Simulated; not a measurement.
## K$_{4}$ZnP$_{2}$: settings compared

The command:

```bash
dft run input.yaml --threads 1 --pin off --max-ram 2560MiB --backend cpu --events-out ev --progress --plain --runs-dir out
```

Input:

```yaml
crystal:
  lattice:
    - [5.667375, 0.0, 0.0]
    - [-2.833687, 4.90809, 0.0]
    - [0.0, -3.272057, 8.496325]
  atoms:
    - { symbol: P, position: [0.07885, 0.1577, 0.23655] }
    - { symbol: P, position: [0.92115, 0.8423, 0.76345] }
    - { symbol: K, position: [0.37662, 0.75324, 0.12986] }
    - { symbol: K, position: [0.62338, 0.24676, 0.87014] }
    - { symbol: K, position: [0.20862, 0.41724, 0.62586] }
    - { symbol: K, position: [0.79138, 0.58276, 0.37414] }
    - { symbol: Zn, position: [0.0, 0.0, 0.0] }
  symmetry: { tolerance: 0.0003 }
kpoints:
  mp_grid: { grid: [4, 4, 4], shift: [0, 0, 0] }
magnetization:
  spin_polarized: false
scf:
  occupations: { method: gaussian, width: 0.0676 }
hamiltonian:
  pseudopotentials: { kind: paw }
  xc: pbe
basis:
  ecutwfc: 420
output:
  forces: true
  stress: true
  eigenvalues: true
```

Origin of the cell: a known structure type with other elements, at an estimated volume, so it need not be a known compound.

Output of this run (shortened):

```
Warning: crystal.lattice misses the space group found at crystal.symmetry.tolerance 3.0e-4 in a digit that the deck types, which is why this is a warning: making the lattice exact moves one o […]
Pseudopotentials: kind: paw
Pseudopotential: P, paw, valence charge 5, recommended cutoff 420 eV (normal), P.paw
Pseudopotential: K, paw, valence charge 9, recommended cutoff 420 eV (normal), K.paw
Pseudopotential: Zn, paw, valence charge 12, recommended cutoff 420 eV (normal), Zn.paw
Functional definition: PBE
  exchange = pbe_x(kappa = kappa, mu = beta*pi^2/3)
  correlation = pbe_c(beta = beta)
Crystal: 7 atoms, lattice volume = 236.334 Å³
Basis set: ecut = 420 eV, 4637 PW (Γ), exchange–correlation on 80×80×128 points (8 copies of the dense FFT grid, shifted against one another)
Bands: 36, of which v1, the nominal top of the filled ones, is band 29 counted from 1 (28 counted from 0)
Symmetry: 12 space group operations
[… 8 lines left out …]
Initial density: superposition of atomic densities (neutral atoms: chi_scale 0, normalization atom), corrected by the library's trained network
Functional: x = pbe(κ = 0.804, μ = 0.219515), c = pbe(β = 0.066725)
SCF iter   1: F=—  HF=-10983.792870 eV  Δρ=1.30e-3  dr2=1.01e-2
SCF iter   2: F=—  HF=-10983.787270 eV  Δρ=6.38e-4  dr2=1.63e-3  defer=8
SCF iter   3: F=—  HF=-10983.786966 eV  Δρ=2.83e-4  dr2=3.16e-4  defer=2
SCF iter   4: F=—  HF=-10983.786985 eV  Δρ=1.91e-4  dr2=6.34e-5  defer=2
SCF iter   5: F=—  HF=-10983.786989 eV  Δρ=8.15e-5  dr2=2.05e-5  defer=2
SCF iter   6: F=—  HF=-10983.786992 eV  Δρ=2.02e-5  dr2=1.06e-6  defer=2
SCF iter   7: F=—  HF=-10983.786993 eV  Δρ=5.47e-6  dr2=1.58e-7  defer=2
SCF iter   8: F=-10983.786993 eV  HF=-10983.786993 eV  Δρ=1.69e-6  dr2=1.32e-8
SCF 1 converged in 8 iterations: F = -10983.786993 eV  dr2 = 1.32e-8
SCF converged after 8 iterations
Free energy (F): -10983.786993 eV
Harris-Foulkes:  -10983.786993 eV  (|F-HF|=2.87e-8)
Internal energy: -10983.786993 eV  (E = F + TS)
E sigma→0 (E₀):  -10983.786993 eV
Fermi energy:    4.219479 eV
--- Per-component energies (eV) ---
  E_band       = -484.399687
  E_kinetic    = 1289.377514
  E_local      = -5211.339034  (includes V_loc(G=0)·N_el)
  E_nonlocal   = 726.043183
  E_hartree    = 2030.788026
  E_xc         = -803.567783
  E_vxc        = -836.326234  (∫ρ·V_xc dr)
  E_paw        = -6085.990709  (= ΣΔE_a)
  E_vpaw       = -513.729286  (= ΣTr[D̂ρ^β])
  E_aug_tail   = -0.000368  (compensation charges beyond the density's cutoff)
  E_ewald      = -2929.097821
  E_smearing   = -0.000000  (= −TS)
  Σ components = -10983.786993   (vs F -10983.786993, Δ=0.00e0)
--- Forces (eV/Å), atoms counted from 1 ---
  atom   1  P      0.000000     0.000001     3.606163
  atom   2  P     -0.000000    -0.000001    -3.606163
  atom   3  K      0.000000     0.000000     0.114758
  atom   4  K     -0.000000    -0.000000    -0.114758
  atom   5  K     -0.000000    -0.000000    -0.031016
  atom   6  K      0.000000     0.000000     0.031016
  atom   7  Zn     0.000000     0.000000     0.000000
  max |Σ_I F_I| component: 8.95e-16 eV/Å
--- Stress (GPa, compression-positive) ---
       -0.143271       0.000000       0.000000
        0.000000      -0.143271       0.000002
        0.000000       0.000002       9.675010
  P = ⅓ Tr σ = 3.1295 GPa (31.295 kbar)
```

The same input was run again with these changes:

1. `hamiltonian.xc` pbe → revpbe; `scf.lower_state_search` default → "off"
2. `scf.occupations.method` gaussian → fermi_dirac; `scf.occupations.width` 0.0676 → 0.1; `magnetization` { spin_polarized: false } → { spin_polarized: true } (starts: ferro); typed moments: P1 1, P2 2, K3 1, K4 1, K5 3, K6 2, Zn7 3
3. `kpoints.mp_grid.shift` [0, 0, 0] → [0.5, 0.5, 0.5]
4. `crystal.atoms[0].symbol` P → p; `scf.max_iter` default → 100

```json
{"run": "base", "end": "converged", "SCF iterations": "8", "P (GPa)": "3.13", "max force component (eV/Å)": "3.606", "moment (μB)": "–", "ΔE(σ→0) (meV/atom)": "0"}
{"run": "1", "end": "converged", "SCF iterations": "8", "P (GPa)": "4.03", "max force component (eV/Å)": "3.716", "moment (μB)": "–", "ΔE(σ→0) (meV/atom)": "–"}
{"run": "2", "end": "converged", "SCF iterations": "16", "P (GPa)": "3.13", "max force component (eV/Å)": "3.606", "moment (μB)": "0.00", "ΔE(σ→0) (meV/atom)": "0.08"}
{"run": "3", "end": "converged", "SCF iterations": "8", "P (GPa)": "3.13", "max force component (eV/Å)": "3.607", "moment (μB)": "–", "ΔE(σ→0) (meV/atom)": "-0.23"}
{"run": "4", "end": "input refused", "SCF iterations": "0", "P (GPa)": "–", "max force component (eV/Å)": "–", "moment (μB)": "–", "ΔE(σ→0) (meV/atom)": "–"}
```

Energies are compared only where functional, datasets, charge and starting cell are the same.

Run 2: a starting moment was lost.
Run 3: the k mesh keeps only part of the crystal's symmetry.

The base run ran for 6.2 s on 1 thread of Arm Neoverse V2, on a shared host, peak memory 0.46 GiB, from the program's own first density.
